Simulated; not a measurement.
# PaF2 (fluorite structure)

Level of theory: DFT, PBEsol, scalar-relativistic, collinear spin; plane waves to 420 eV with PAW datasets, Γ-centred 10×10×10 mesh, 0.05 eV Gaussian smearing. The datasets are the program's generated set soft_2.

```yaml
crystal:
  lattice:
    - [0.00000, 2.84261, 2.84261]
    - [2.84261, 0.00000, 2.84261]
    - [2.84261, 2.84261, 0.00000]
  atoms:
    - { symbol: Pa, position: [0.00000, 0.00000, 0.00000] }
    - { symbol: F, position: [0.25000, 0.25000, 0.25000] }
    - { symbol: F, position: [0.75000, 0.75000, 0.75000] }
```

This is a trial structure made by placing the elements on a prototype's sites, so it needn't be the stable form.

Magnetic state: ferromagnetic, site spin moments Pa 0.93 μB.

The cell above was scaled in volume, its shape and atoms being fixed by the lattice's symmetry. Energies are counted from the cell above.

Cell and atoms are those of this level's equilibrium.

| V (Å³/atom) | ΔE (meV/atom) | P from the stress (GPa) |
| --- | --- | --- |
| 14.700 | 9.91 | 5.44 |
| 15.007 | 2.32 | 2.56 |
| 15.313 | 0.00 | 0.00 |
| 15.619 | 2.22 | -2.27 |
| 15.925 | 8.64 | -4.28 |

Do the energies and the pressures agree? Compare −ΔE/ΔV between neighbouring points (1 meV/Å³ = 0.1602 GPa) with the mean of their pressures.

```csv
interval (Å³/atom),−ΔE/ΔV (GPa),mean P (GPa)
14.70 to 15.01,4.0,4.0
15.01 to 15.31,1.2,1.3
15.31 to 15.62,-1.2,-1.1
15.62 to 15.93,-3.4,-3.3
```
They differ by 0.08 GPa at most.

What do the two routes give for V0, B0 and B0′?

A third-order Birch–Murnaghan fit of the energies: V0 = 15.31 Å³/atom, B0 = 121 GPa, B0′ = 4.9. A polynomial of P in ln V, with B = −dP/d ln V at P = 0: V0 = 15.31 Å³/atom, B0 = 121 GPa, B0′ = 5.0.

B0·V0 = 121.2 GPa × 15.31 Å³ = 11.58 eV/atom sets the scale: near the minimum ΔE ≈ ½ B0 V0 x², with x = V/V0 − 1, and a pressure of 1.2 GPa squeezes the volume by about 1 %. At the ends of the curve: x = −4.0 % predicts 9.2 meV/atom and the run gives 9.9; x = +4.0 % predicts 9.4 meV/atom and the run gives 8.6. Compression costs more and expansion less than the parabola says, since the crystal stiffens as it shrinks; B0′ measures that.

For elements this heavy, spin–orbit coupling would shift levels and gaps; it isn't included here. Site moments are of spin, integrated over atomic spheres. No antiparallel order was tried. The run is a metal.

Run times: 5 of the runs behind this (inputs of 3 atoms) took 1.1 to 2 s of wall time each (median 1.3 s), on 4 threads of AMD EPYC 9R45 (Zen 5). Launch command: `dft run input.yaml --threads 4 --pin off --max-ram 4096MiB --backend cpu --events-out ev --progress --plain --runs-dir out`. The hosts were shared, so the times are rough. The program was a development build.
